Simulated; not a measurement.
CmSi₃ in the AuCu3-type structure

Method: PBE+U (U_eff = 4 eV on Cm 5f), scalar-relativistic; collinear spin; PAW, 420 eV, 8×8×8 k-mesh, Gaussian smearing of 0.05 eV. The datasets are the program's generated set soft_2.

```
Cm Si
1.0
     4.17598    0.00000    0.00000
     0.00000    4.17598    0.00000
     0.00000    0.00000    4.17598
Cm Si
1 3
Direct
  0.00000 0.00000 0.00000
  0.00000 0.50000 0.50000
  0.50000 0.50000 0.00000
  0.50000 0.00000 0.50000
```

The structure was built from a prototype; whether the compound forms in it isn't claimed.

The geometry is fixed. Moments are started on Cm in several ways. q is the propagation vector of an order in a doubled cell, in units of this cell's reciprocal vectors; doubled cells take an equivalent mesh or are counted from a ferromagnetic run in the same cell, unless said otherwise. Energies count from the first row, the state in which the cell was relaxed.

The starts:
- ferromagnetic
- no spin polarisation
- antiparallel, q = (0, 0, 1/2)
- antiparallel, q = (0, 1/2, 1/2)
- antiparallel, q = (1/2, 1/2, 1/2)

**Question.** Which start ends lowest?

**Answer.** Lowest: antiparallel, q = (0, 0, 1/2).

| start | largest typed moment (μB) | ΔE (meV/atom) | gap on the mesh (eV) | P (GPa) | final spin moments (μB) |
| --- | --- | --- | --- | --- | --- |
| ferromagnetic | 7.35* | 0.0 | metal | 0.0 | Cm 6.68; Si -0.08 |
| no spin polarisation | 0.00 | 1653.8 | metal | -5.0 | none |
| antiparallel, q = (0, 0, 1/2) | 7.00* | -7.3 | metal | -0.2 | Cm 6.74, -6.74; Si -0.06, 0.06 |
| antiparallel, q = (0, 1/2, 1/2) | 7.00* | 0.1 | metal | 0.2 | Cm 6.73, -6.73 |
| antiparallel, q = (1/2, 1/2, 1/2) | 7.00* | 5.4 | metal | 0.3 | Cm 6.72, -6.72 |

A star marks runs that didn't start from the typed moments alone: they went on from the state of an earlier run.

The program warned that a state may lie lower still than the lowest row, perhaps of another order.

The program noted a lower state or an instability beside: antiparallel, q = (1/2, 1/2, 1/2). The lower rows of the table may be what it saw.

The row without spin polarisation prices the pairing of the open shell's electrons, in one of several fillings that the shell can take under U, not a magnetic ordering energy.

Only orders that fit these small cells were tried, so the real crystal's order may be another.

Spin–orbit coupling, which matters for such heavy elements, is left out. The run wasn't fully tested for a lower electronic state. Site moments are of spin, integrated over atomic spheres.

Time and hardware: 7 of the runs behind this (inputs of 4 to 8 atoms) needed 5.1 s to 2.1 min of wall time each (median 13 s), on 2 threads of Arm Neoverse V1. Launch command: `dft run input.yaml --threads 2 --pin off --max-ram 3072MiB --backend cpu --events-out ev --progress --plain --runs-dir out`. The hosts were shared, and the program was a development build.
